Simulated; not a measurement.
The relaxed structure here is a generated cell of WC: the first start was made by placing the elements on the sites of a structure type, and the end was not matched to a known phase here, so it may be hypothetical. Known forms of WC include space group No. 187.

The end point of a relaxation of WC. Space group P4/nmm (No. 129). The numbers are results of PBE (plane waves to 420 eV, PAW, scalar-relativistic), not measurements.

```xyz
4
Lattice="2.9226 0.0000 0.0000 0.0000 2.9226 0.0000 0.0000 0.0000 5.2159" Properties=species:S:1:pos:R:3 pbc="T T T"
W      1.4613     0.0000     4.2391
C      1.4613     1.4613     2.6079
C      0.0000     0.0000     2.6079
W      0.0000     1.4613     0.9768
```

- Volume per atom: 11.14 Å³
- Density: 14.60 g/cm³
- Band gap: zero (metallic)
- Density of states at the Fermi level: about 0.28 states/eV/atom (0.05 eV Fermi–Dirac broadening, 16×16×9 k-mesh)
- Shortest distances: C–C 2.07 Å; C–W 2.19 Å; W–W 2.84 Å
- k-mesh: 16×16×9

Band energies at high-symmetry points (eV from the Fermi level; labels of this space group; no spin-orbit coupling), from −5 eV up to 1.8 eV:

```json
[
 {"point": "Γ", "energies": "-4.07 -2.58 -0.40 1.28"},
 {"point": "X", "energies": "-2.37 -2.37 -2.15 -2.15 -0.79 -0.79 -0.42 -0.42"},
 {"point": "M", "energies": "-4.08 -4.08 -2.47 -2.47 -1.74 -1.74"},
 {"point": "Z", "energies": "-4.61 -1.03 -0.55 -0.55 0.25 1.79"},
 {"point": "R", "energies": "-2.85 -2.85 -2.85 -2.85 -1.61 -1.61 1.55 1.55"},
 {"point": "A", "energies": "-4.20 -4.20 -0.16 -0.16"}
]
```

No spin polarisation in the result.

The run could not lose the symmetry of its start, so the end can be a saddle point.

It was reached from a four-atom copy of a P-6m2 (No. 187) cell (AFLOW prototype AB_hP2_187_d_a (B_h, as in WC)) in which one C and one W atom had been swapped. It lies +0.95 eV/atom against the unswapped cell.
